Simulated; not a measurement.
Relaxed-ion elastic tensor of CdSiP2 (chalcopyrite, I-42d) in GPa (Voigt order), plane-wave PAW r²SCAN; density 3.96 g/cm³, 21.24 Å³ per atom.

```json
[
 {"": "1", "1": "127", "2": "58.7", "3": "66.8", "4": "0.0", "5": "0.0", "6": "0.0"},
 {"": "2", "1": "58.7", "2": "127", "3": "66.8", "4": "0.0", "5": "0.0", "6": "0.0"},
 {"": "3", "1": "66.8", "2": "66.8", "3": "110", "4": "0.0", "5": "0.0", "6": "0.0"},
 {"": "4", "1": "0.0", "2": "0.0", "3": "0.0", "4": "57.9", "5": "0.0", "6": "0.0"},
 {"": "5", "1": "0.0", "2": "0.0", "3": "0.0", "4": "0.0", "5": "57.9", "6": "0.0"},
 {"": "6", "1": "0.0", "2": "0.0", "3": "0.0", "4": "0.0", "5": "0.0", "6": "54.2"}
]
```

Task: Is the crystal mechanically stable?

Result: Yes: the smallest eigenvalue of C is 45.9 GPa.

Task: Work out the Voigt, Reuss and Hill averages.

Result: K_V = 83.1, K_R = 83.0, K_H = 83.1; G_V = 45.4, G_R = 39.7, G_H = 42.6 GPa.

Task: Give Young's modulus, Poisson's ratio, Pugh's ratio and the universal anisotropy index.

Result: E = 9KG/(3K + G) = 109 GPa; ν = 0.28; K/G = 1.95 (ductile by the Pugh limit of 1.75); A_U = 5G_V/G_R + K_V/K_R − 6 = 0.72.

Task: Estimate the sound speeds and the Debye temperature.

Result: v_l = √((K + 4G/3)/ρ) = 5950 m/s, v_t = √(G/ρ) = 3280 m/s, mean 3660 m/s; Θ = (h/k)(3n/4πV)^(1/3) v_m = 393 K.

Task: How much does each axis shrink under pressure?

Result: Linear compressibilities β_i = Σ_j S_ij (j = 1 to 3): x 3.7, y 3.7, z 4.6 per TPa.

The cell was relaxed with r²SCAN under the symmetry of its start.

Potentials: the later of the program's two PAW sets.
